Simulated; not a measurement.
A 6-atom cell of WSeS (P-3m1) from a materials database, relaxed with r2SCAN+rVV10, was run under altered settings. All numbers are computed, without spin polarisation but where a row says otherwise.

```
W Se S
1.0
     3.23343    0.00000    0.00000
    -1.61672    2.80023    0.00000
     0.00000    0.00000   12.82758
W Se S
2 2 2
Direct
  0.33333 0.66667 0.25978
  0.66667 0.33333 0.74022
  0.33333 0.66667 0.87264
  0.66667 0.33333 0.12736
  0.66667 0.33333 0.37905
  0.33333 0.66667 0.62095
```

The base run's other keys:
```yaml
kpoints:
  mp_grid: { grid: [6, 6, 2] }
hamiltonian:
  xc: hse06
scf:
  occupations: { method: fixed }
  n_extra_bands: 5
```

It takes 22 iterations with 2299 plane waves at 420 eV and 14 k points, and leaves a mean stress of -1.01 GPa. The gap over this mesh is 1.405 eV. It ran on 4 threads of Arm Neoverse N1 (shared host).

Outcomes, with energy and stress as changes against the base:
```tsv
setting	outcome	ΔF (meV/atom)	Δ mean stress (GPa)	gap on the mesh (eV)	iterations	wall time
PBE hybrid, exx coeff 0.2, omega 0.2078 1/Å	converged	–	+0.9	1.299	20	60 s
scf.exx.max_outer_iter: 2	not converged	–	–	–	26	31 s
basis.ecutwfc: 500	converged	-0.9	0.0	1.405	22	76 s
```
A dash marks a value that wasn't obtained or can't be compared. Stress is positive in compression. The base took 61 s. The base's mesh is coarse for a hybrid, so its own values aren't converged.

- PBE hybrid, exx coeff 0.2, omega 0.2078 1/Å. That is 20 % exact exchange, screened with ω = 0.2078 1/Å, against HSE06's 25 % screened at 0.208 1/Å. The mean stress moves by +0.9 GPa and the gap on the mesh by -0.106 eV (to 1.299). Totals of different functionals aren't comparable.
- scf.exx.max_outer_iter: 2. No converged result was reached. It stopped after 26 iterations; the base needs 22. Error: did not converge after 2 iterations: force_stationarity_tail = 1.81e-3 eV/Å (threshold 1.00e-3 eV/Å); what the largest force component was estimated still to have to move (the value above […]

Within 1 meV an atom, 0.1 GPa and 0.005 eV of the base stay: basis.ecutwfc: 500.

No spin-orbit coupling is included; it can move band edges with weight on the heavy atoms by tenths of an eV.

The program warns that its thresholds are loose for a hybrid's stress.

The meshes of the hybrids are coarse, so their gaps aren't converged to the digits shown.
